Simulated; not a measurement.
MgGaNO:
```cif
data_GaMgNO
_chemical_formula_sum 'Ga1 Mg1 O1 N1'
_space_group_name_H-M_alt 'P3m1'
_space_group_IT_number 156
_space_group_name_Hall 'P 3 -2"'
_cell_length_a 3.23196
_cell_length_b 3.23196
_cell_length_c 5.15890
_cell_angle_alpha 90.000
_cell_angle_beta 90.000
_cell_angle_gamma 120.000
loop_
_atom_site_label
_atom_site_type_symbol
_atom_site_symmetry_multiplicity
_atom_site_Wyckoff_symbol
_atom_site_fract_x
_atom_site_fract_y
_atom_site_fract_z
_atom_site_occupancy
Ga1 Ga 1 b 0.33333 0.66667 0.50664 1
Mg1 Mg 1 c 0.66667 0.33333 0.00931 1
O1 O 1 b 0.33333 0.66667 0.12889 1
N1 N 1 c 0.66667 0.33333 0.60515 1
```

Relaxed at zero pressure with plane-wave PAW r²SCAN.

Q: The volume is raised by 9 % and shape and atoms relax at that volume. What pressure results, and how do the axes share the change?

A: -11.1 GPa; a 2.5 %, b 2.5 %, c 3.8 %; the energy rises by 39 meV/atom.

Q: The gap sampled on the k-mesh is 2.61 eV before. And after?

A: 2.08 eV.

Q: Give the new structure.

A: 
Space group P3m1 (No. 156); a = b = 3.3116 Å, c = 5.3561 Å, α = β = 90.00°, γ = 120.00°

| atom | site | symmetry | x | y | z |
|---|---|---|---|---|---|
| Ga | 1b | 3m. | 0.3333 | 0.6667 | 0.5044 |
| Mg | 1c | 3m. | 0.6667 | 0.3333 | 0.0094 |
| O | 1b | 3m. | 0.3333 | 0.6667 | 0.1320 |
| N | 1c | 3m. | 0.6667 | 0.3333 | 0.6041 |

The phase is kept; no other phase was compared at this pressure.

The start of the workflow was typed in or built on a structure type; neither database checked (COD, Materials Project) lists it. Its standing as an ambient phase is unchecked. The cell was relaxed with r²SCAN under the symmetry of its start; whether a distortion lowers the energy is not shown. The volume moved by -18 % from the start of the relaxation. Scalar-relativistic: spin–orbit coupling is off unless named, which matters more the heavier the elements.

Potentials: the earlier of the program's two PAW sets. The files were generated under PBE; for other functionals the program regenerates the frozen cores, and for LDA and PBEsol the local potential too.
